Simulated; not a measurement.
**Data sheet: N (DFT)**

N:
```cif
data_N4
_chemical_formula_sum 'N4'
_space_group_name_H-M_alt 'P42/mnm'
_space_group_IT_number 136
_space_group_name_Hall '-P 4n 2n'
_cell_length_a 4.47640
_cell_length_b 4.47640
_cell_length_c 5.75897
_cell_angle_alpha 90.000
_cell_angle_beta 90.000
_cell_angle_gamma 90.000
loop_
_atom_site_label
_atom_site_type_symbol
_atom_site_symmetry_multiplicity
_atom_site_Wyckoff_symbol
_atom_site_fract_x
_atom_site_fract_y
_atom_site_fract_z
_atom_site_occupancy
N1 N 4 f 0.08686 0.08686 0.00000 1
```

Space group P4_2/mnm (No. 136); conventional cell a = b = 4.4764 Å, c = 5.7590 Å, α = β = γ = 90.00°.

Method: PBEsol in a plane-wave PAW code. The cell and atoms are relaxed at this level. Other levels are named where they apply.

### Cell and energy

- Volume per atom = 28.85 Å³
- Density = 0.81 g/cm³

### Electronic structure

* **Band gap**: 7.41 eV (indirect)
* **Valence-band maximum**: at A
* **Conduction-band minimum**: at Γ
* **Smallest direct gap on the standard path**: 7.49 eV

The start of the workflow was typed in or built on a structure type; the Crystallography Open Database copy checked does not list it. It is not the usual solid phase (space group No. 205). Symmetry was held in the PBEsol relaxation; whether a distortion lowers the energy is not shown. The substance is a gas or liquid at ambient conditions. The volume moved by 44 % from the start of the relaxation. A crystal of weakly bound units computed without a dispersion correction: the cell and the soft elastic constants depend strongly on that.

Potentials: the later of the program's two PAW sets.
